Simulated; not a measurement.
A decomposition energy, worked out: Cd2Se3S

All numbers below come from an electronic-structure code, DFT PBE, scalar-relativistic, plane waves, PAW. Settings: cutoff 420 eV, Γ-centred meshes spaced at most about 0.3 Å⁻¹, and about 0.25 Å⁻¹ or finer for metals (2π included), Gaussian smearing. No spin polarisation.

Formation energies are uncorrected and refer to the elements' standard structures at the same level.

These are static total energies at zero pressure. The reference forms of S and Se are held partly by dispersion forces, which this level lacks.

A trial structure of Cd2Se3S (reached from: LaB2Rh3 type (P6/mmm); relaxed: space group P6/mmm (No. 191), a = 5.331 Å, c = 5.696 Å) has a formation energy of 0.168 eV/atom. At its composition the lowest mixture among the elements and 6 reference phases computed alike (others may be missing) consists of these:

| phase | source | ΔE_f (eV/atom) |
| --- | --- | --- |
| Se (solid) | element | 0.000 |
| CdS (P6_3mc) | COD | -0.660 |
| CdSe (F-43m) | Materials Project | -0.633 |

Question: Write the balanced decomposition and find its energy per atom, per formula unit and per mole of formula units.

Answer: Balancing Cd, Se and S gives Cd2Se3S → 2 Se + CdS + CdSe. The left side holds 6 atoms, and the products take 2/6 (Se), 2/6 (CdS) and 2/6 (CdSe) of them. The mixture therefore lies at 2/6 × (0.000) + 2/6 × (-0.660) + 2/6 × (-0.633) = -0.431 eV/atom. The reaction energy is -0.431 − (0.168) = -0.599 eV/atom. Times 6 atoms that is -3.594 eV per Cd2Se3S, and times 96.485 it is -347 kJ per mole of Cd2Se3S. Decomposition is downhill, so the trial structure is unstable against this mixture.
